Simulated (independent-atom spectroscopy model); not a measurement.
## Electron mean free paths of CsMnCl₃

Material: CsMnCl₃, density 3.477 g/cm³ (from a cell in the Crystallography Open Database). Calculated: TPP-2M for λ, Dirac partial waves of free atoms for elastic scattering, and the effective attenuation length L = λ(1 − 0.738 ω), ω being the single-scattering albedo. The TPP-2M gap parameter is set to 0, which shortens the paths if the solid is an insulator. Both formulas are extrapolated above 2 keV.

TPP-2M valence count per formula unit: 29; free-electron plasmon energy 16.9 eV.

| energy (eV) | inelastic λ (nm) | elastic (nm) | transport (nm) | albedo | attenuation length (nm) |
| --- | --- | --- | --- | --- | --- |
| 100 | 0.521 | 0.481 | 1.09 | 0.323 | 0.397 |
| 300 | 0.943 | 0.776 | 2.53 | 0.271 | 0.754 |
| 574 | 1.48 | 1.08 | 5.03 | 0.227 | 1.23 |
| 700 | 1.71 | 1.20 | 6.33 | 0.213 | 1.44 |
| 1260 | 2.69 | 1.68 | 13.4 | 0.168 | 2.36 |
| 1400 | 2.92 | 1.78 | 15.3 | 0.160 | 2.58 |
| 2000 | 3.89 | 2.22 | 25.0 | 0.135 | 3.50 |
| 8000 | 12.3 | 5.69 | 199 | 0.058 | 11.8 |
